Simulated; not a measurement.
Input file for the unnamed code:

Unnamed-code input:
```yaml
crystal:
  lattice:
    - [0.0, 1.7819629983, 1.7819629983]
    - [1.7819629983, 0.0, 1.7819629983]
    - [1.7819629983, 1.7819629983, 0.0]
  atoms:
    - { symbol: Cu, position: [0.0, 0.0, 0.0] }
kpoints:
  mp_grid: { grid: [20, 20, 20] }
basis: { xc_grid: 2 }
hamiltonian:
  xc: pbesol
  pseudopotentials: { paw: { folder: ./paw }, kind: paw }
scf:
  occupations: { method: gaussian, width: 0.1 }
relax:
  f_tol: 0.01
  max_steps: 60
  cell: { stress_tol: 0.03 }
output: { eigenvalues: true }
```

Output (shortened):

```
Relaxation: its limit of steps is 60 (relax.max_steps)
Pseudopotentials: kind: paw
Pseudopotential: Cu, paw, valence charge 19
Functional definition: PBEsol
Crystal: 1 atoms, lattice volume = 11.317 Å³
Basis set: ecut = 420 eV, 229 PW (Γ), exchange–correlation on 36×36×36 points (8 copies of the dense FFT grid, shifted against one another)
Bands: 14, of which v1, the nominal top of the filled ones, is band 10 counted from 1 (9 counted from 0)
Symmetry: 48 space group operations
Space group: Fm-3m (ITA 225), of the structure as read, at distance tolerance 2.2e-5 Å
k-points: 256 of 8000
PAW frozen core: Cu, regenerated for the run's functional, and the local potential with it
Initial density: superposition of atomic densities (chi_scale 0.1, normalization cell)
Initial wavefunctions: pseudopotential atomic-orbital guess
Eigensolver: davidson
Functional: x = pbesol(κ = 0.804, μ = 0.12345679012345678), c = pbesol(β = 0.046)
SCF iter   1: F=—  HF=-6589.882354 eV  |F-HF|=—  |Δ(HF+E_count)|=         —  Δρ=2.99e-1  dr2=5.94e0  ethr=3.10e-3  ⟨swp⟩=5.0  Hψ=17177  notcnv=0
all-band conjugate gradients solve this SCF's bands
preconditioner: auto → none
SCF iter   2: F=—  HF=-6588.800097 eV  |F-HF|=—  |Δ(HF+E_count)|=    1.08e0  Δρ=3.55e-2  dr2=1.06e-1  ethr=3.10e-3  ⟨swp⟩=2.6  Hψ=8650  notcnv=0  defer=88
SCF iter   3: F=—  HF=-6588.784460 eV  |F-HF|=—  |Δ(HF+E_count)|=   1.56e-2  Δρ=1.90e-2  dr2=2.74e-2  ethr=5.56e-4  ⟨swp⟩=1.0  Hψ=5028  notcnv=0  defer=88
SCF iter   4: F=—  HF=-6588.781487 eV  |F-HF|=—  |Δ(HF+E_count)|=   2.97e-3  Δρ=8.91e-4  dr2=3.26e-5  ethr=1.44e-4  ⟨swp⟩=1.0  Hψ=3482  notcnv=0  defer=88
SCF iter   5: F=—  HF=-6588.781528 eV  |F-HF|=—  |Δ(HF+E_count)|=   4.10e-5  Δρ=8.93e-5  dr2=2.92e-7  ethr=1.72e-7  ⟨swp⟩=2.0  Hψ=5091  notcnv=0  defer=88
SCF iter   6: F=—  HF=-6588.781528 eV  |F-HF|=—  |Δ(HF+E_count)|=   3.64e-7  Δρ=4.15e-5  dr2=1.13e-7  ethr=5.26e-10  ⟨swp⟩=6.7  Hψ=15884  notcnv=0
SCF iter   7: F=-6588.781528 eV  HF=-6588.781528 eV  |F-HF|=1.76e-10  |Δ(HF+E_count)|=  2.34e-10  Δρ=2.89e-6  dr2=5.57e-10  ethr=5.26e-10  ⟨swp⟩=3.0  Hψ=9503  notcnv=0
SCF 1 converged in 7 iterations: F = -6588.781528 eV  dr2 = 5.57e-10
relax step   1: F+E_penalty+E_count = -6588.78152804 eV  Δ(F+E_penalty+E_count) = +0.000e0 eV  max|allowed force component| = 0.000e0 eV/Å  Δτ_max = 0.0000 Å  P = -0.091 GPa  Ω = 11.317 Å³  (7 SCF iters, dr2 threshold 1.00e-7 eV, accepted)
density extrapolation: transplant  |δρ|_rms = 8.198e-2 e/Å³  SAD shift = 9.737e-4 e/Å³
Crystal: 1 atoms, lattice volume = 11.314 Å³
Initial density: handed on by an earlier stage of this run
Initial wavefunctions: those handed on with the density
iter 1 solved again at ethr=3.93e-9 eV; its pass at ethr=3.10e-3 eV (dr2=7.46e-7 eV) is discarded
SCF iter   1: F=—  HF=-6588.781532 eV  |F-HF|=—  |Δ(HF+E_count)|=         —  Δρ=1.01e-4  dr2=7.24e-7  ethr=3.93e-9  ⟨swp⟩=1.0  Hψ=19714  notcnv=0
preconditioner: auto → none
iter 2 did not close the SCF: its close was put off for the readings that it lacked (scf_convergence_deferred on its scf_iter line)
SCF iter   2: F=-6588.781531 eV  HF=-6588.781531 eV  |F-HF|=1.19e-8  |Δ(HF+E_count)|=   7.74e-7  Δρ=1.14e-5  dr2=3.55e-9  ethr=3.81e-9  ⟨swp⟩=2.4  Hψ=4998  notcnv=0
iter 3 did not close the SCF: its close was put off for the readings that it lacked (scf_convergence_deferred on its scf_iter line)
SCF iter   3: F=-6588.781531 eV  HF=-6588.781531 eV  |F-HF|=9.34e-10  |Δ(HF+E_count)|=   4.78e-9  Δρ=4.73e-6  dr2=1.99e-9  ethr=1.87e-11  ⟨swp⟩=2.0  Hψ=6031  notcnv=0
iter 4 did not close the SCF: its close was put off for the readings that it lacked (scf_convergence_deferred on its scf_iter line)
SCF iter   4: F=-6588.781531 eV  HF=-6588.781531 eV  |F-HF|=1.40e-10  |Δ(HF+E_count)|=  6.64e-11  Δρ=1.96e-6  dr2=3.18e-10  ethr=1.05e-11  ⟨swp⟩=2.0  Hψ=4737  notcnv=0
iter 5 did not close the SCF: its close was put off for the readings that it lacked (scf_convergence_deferred on its scf_iter line)
SCF iter   5: F=-6588.781531 eV  HF=-6588.781531 eV  |F-HF|=9.09e-12  |Δ(HF+E_count)|=  1.80e-10  Δρ=4.37e-7  dr2=1.61e-11  ethr=1.67e-12  ⟨swp⟩=2.0  Hψ=4985  notcnv=0
SCF iter   6: F=-6588.781531 eV  HF=-6588.781531 eV  |F-HF|=9.09e-13  |Δ(HF+E_count)|=  5.46e-12  Δρ=4.79e-8  dr2=1.94e-13  ethr=1.00e-12  ⟨swp⟩=1.0  Hψ=8193  notcnv=0
SCF 2 converged in 6 iterations: F = -6588.781531 eV  dr2 = 1.94e-13
relax step   2: F+E_penalty+E_count = -6588.78153146 eV  Δ(F+E_penalty+E_count) = -3.419e-6 eV  max|allowed force component| = 0.000e0 eV/Å  Δτ_max = 0.0000 Å  P = -0.047 GPa  Ω = 11.314 Å³  energy of the carried Pulay correction = +2.125e-6 eV  (6 SCF iters, dr2 threshold 2.09e-8 eV, accepted)
density extrapolation: transplant  |δρ|_rms = 8.200e-2 e/Å³  SAD shift = 1.043e-3 e/Å³
Crystal: 1 atoms, lattice volume = 11.311 Å³
iter 1 solved again at ethr=4.75e-9 eV; its pass at ethr=3.10e-3 eV (dr2=9.02e-7 eV) is discarded
SCF iter   1: F=—  HF=-6588.781535 eV  |F-HF|=—  |Δ(HF+E_count)|=         —  Δρ=1.11e-4  dr2=8.76e-7  ethr=4.75e-9  ⟨swp⟩=1.0  Hψ=19735  notcnv=0
preconditioner: auto → none
SCF iter   2: F=—  HF=-6588.781534 eV  |F-HF|=—  |Δ(HF+E_count)|=   5.32e-7  Δρ=1.36e-4  dr2=1.03e-6  ethr=4.61e-9  ⟨swp⟩=2.1  Hψ=5132  notcnv=0
SCF iter   3: F=—  HF=-6588.781534 eV  |F-HF|=—  |Δ(HF+E_count)|=   2.77e-7  Δρ=9.23e-6  dr2=8.16e-9  ethr=4.61e-9  ⟨swp⟩=2.0  Hψ=4828  notcnv=0
SCF iter   4: F=-6588.781534 eV  HF=-6588.781534 eV  |F-HF|=1.08e-9  |Δ(HF+E_count)|=  4.03e-10  Δρ=4.56e-6  dr2=5.25e-10  ethr=2.94e-11  ⟨swp⟩=3.1  Hψ=9521  notcnv=0
SCF 3 converged in 4 iterations: F = -6588.781534 eV  dr2 = 5.25e-10
relax step   3: F+E_penalty+E_count = -6588.78153421 eV  Δ(F+E_penalty+E_count) = -2.746e-6 eV  max|allowed force component| = 0.000e0 eV/Å  Δτ_max = 0.0000 Å  P = +0.000 GPa  Ω = 11.311 Å³  energy of the carried Pulay correction = +4.401e-6 eV  (4 SCF iters, dr2 threshold 5.59e-9 eV, accepted)
Crystal: 1 atoms, lattice volume = 11.311 Å³
Initial wavefunctions: pseudopotential atomic-orbital guess (no wavefunctions were taken with the density)
iter 1 solved again at ethr=6.51e-11 eV; its pass at ethr=3.10e-3 eV (dr2=1.24e-8 eV) is discarded
SCF iter   1: F=—  HF=-6588.781532 eV  |F-HF|=—  |Δ(HF+E_count)|=         —  Δρ=4.68e-6  dr2=5.08e-10  ethr=6.51e-11  ⟨swp⟩=3.8  Hψ=30304  notcnv=0
preconditioner: auto → none
SCF iter   2: F=—  HF=-6588.781532 eV  |F-HF|=—  |Δ(HF+E_count)|=   6.26e-7  Δρ=1.56e-6  dr2=1.55e-10  ethr=2.67e-12  ⟨swp⟩=2.3  Hψ=5895  notcnv=0
SCF iter   3: F=—  HF=-6588.781532 eV  |F-HF|=—  |Δ(HF+E_count)|=  3.33e-10  Δρ=4.35e-6  dr2=9.47e-10  ethr=1.00e-12  ⟨swp⟩=2.0  Hψ=5822  notcnv=0
SCF iter   4: F=—  HF=-6588.781532 eV  |F-HF|=—  |Δ(HF+E_count)|=  1.70e-10  Δρ=1.83e-6  dr2=9.60e-11  ethr=1.00e-12  ⟨swp⟩=2.0  Hψ=6032  notcnv=0
SCF iter   5: F=-6588.781532 eV  HF=-6588.781532 eV  |F-HF|=9.09e-13  |Δ(HF+E_count)|=  1.07e-10  Δρ=2.42e-7  dr2=1.77e-12  ethr=1.00e-12  ⟨swp⟩=3.2  Hψ=14499  notcnv=0
SCF 4 converged in 5 iterations: F = -6588.781532 eV  dr2 = 1.77e-12
relax step   4: F+E_penalty+E_count = -6588.78153174 eV  Δ(F+E_penalty+E_count) = +2.465e-6 eV  max|allowed force component| = 0.000e0 eV/Å  Δτ_max = 0.0000 Å  P = +0.000 GPa  Ω = 11.311 Å³  stress off target by 5.84e-5 GPa  SCF on the basis re-selected at this cell (its energy is not comparable with the rows above)  (5 SCF iters)
basis re-selected at this cell: Δ(F+E_penalty+E_count) = +2.465e-6 eV, ΔP =  0.000 GPa vs the last step
SCF converged after 5 iterations
Stability not checked (too_few_readings)
Free energy (F): -6588.781532 eV
Harris-Foulkes:  -6588.781532 eV  (|F-HF|=9.09e-13)
Internal energy: -6588.780200 eV  (E = F + TS)
E sigma→0 (E₀):  -6588.780866 eV
Entropy (-TS):   -0.001332 eV (-1.332 meV/atom)
Fermi energy:    17.065314 eV
--- Per-component energies (eV) ---
  E_band       = -353.754864
  E_kinetic    = 262.897086
  E_local      = -4422.729372  (includes V_loc(G=0)·N_el)
  E_nonlocal   = 890.309783
  E_hartree    = 1871.810022
  E_xc         = -69.115192
  E_vxc        = -89.593931  (∫ρ·V_xc dr)
  E_paw        = -1777.855122  (= ΣΔE_a)
  E_vpaw       = -738.259386  (= ΣTr[D̂ρ^β])
  E_aug_tail   = 0.000803  (compensation charges beyond the density's cutoff)
  E_ewald      = -3344.304411
  E_core_change = 0.206203  (= ΣΔE_core)
  E_smearing   = -0.001332  (= −TS)
  E_closure    =  0.000000  (closes the sum)
  Σ components = -6588.781532   (vs F -6588.781532, Δ=0.00e0)
  [band-id]    e_kinetic+e_local+e_nonlocal+2·e_hartree+e_vxc+e_vpaw+e_augmentation_tail = -353.754972   (vs E_band -353.754864, Δ=-1.07e-4)
--- Forces (eV/Å), atoms counted from 1 ---
  atom   1  Cu     0.00000000     0.00000000     0.00000000
  max |Σ_I F_I| component: 0.0 eV/Å
--- Stress (GPa, compression-positive) ---
        0.000058       0.000000       0.000000
        0.000000       0.000058       0.000000
        0.000000       0.000000       0.000058
  P = ⅓ Tr σ = 0.0001 GPa (0.001 kbar)
  The stress holds the Pulay correction. Without it, at fixed plane waves, as pw.x and ABINIT print it: P = -0.1137 GPa
  The stress includes an estimate of the error left by incomplete SCF convergence (largest component 0.0001 GPa).
--- Band table (eV; the first three rows and the last of 256) ---
  k-point 0: bands = ["-95.2636", "-52.7149", "-52.7149", "-52.7149", "7.3230", "13.9563", "13.9563", "13.9563", "14.8583", "14.8583", "40.0403", "42.9015", "42.9015", "42.9015"]
  k-point 1: bands = ["-95.2632", "-52.7180", "-52.7153", "-52.7153", "7.4169", "13.9348", "13.9752", "13.9752", "14.8507", "14.8507", "39.5721", "41.6109", "42.5865", "42.5865"]
  k-point 2: bands = ["-95.2619", "-52.7271", "-52.7167", "-52.7167", "7.6958", "13.8753", "14.0260", "14.0260", "14.8333", "14.8333", "37.5935", "40.8690", "41.9840", "41.9840"]
  k-point 255: bands = ["-95.2402", "-52.8005", "-52.8005", "-52.7646", "12.7349", "13.3914", "13.3914", "14.8083", "15.6262", "23.4121", "23.4121", "25.5940", "26.2157", "45.8859"]
  band table: 14 of 14 bands, residual norms ≤ 1.0e-3 eV
--- Relaxed structure (3 steps of the walk, 3 accepted, 1 SCFs on fresh bases) ---
  F+E_penalty+E_count = -6588.78153174 eV   max|allowed force component| = 0.000e0 eV/Å   (the final SCF, on the basis selected at the relaxed cell)
to start a new deck from the relaxed geometry:
  cell:  # Å, volume = 11.3107 Å³
    - [0.0, 1.7816380701825243, 1.7816380701825243]
    - [1.7816380701825243, 0.0, 1.7816380701825243]
    - [1.7816380701825243, 1.7816380701825243, 0.0]
  atoms:
    - { symbol: Cu, position: [0.0, 0.0, 0.0] }
```

Cost: about 12 core-seconds (a rough figure) on shared cores.

Symmetry was held in the PBEsol relaxation. The run is not spin-polarised.

Potentials: the earlier of the program's two PAW sets. The files were generated under PBE; for other functionals the program regenerates the frozen cores, and for LDA and PBEsol the local potential too.

The unnamed code is a plane-wave DFT program.
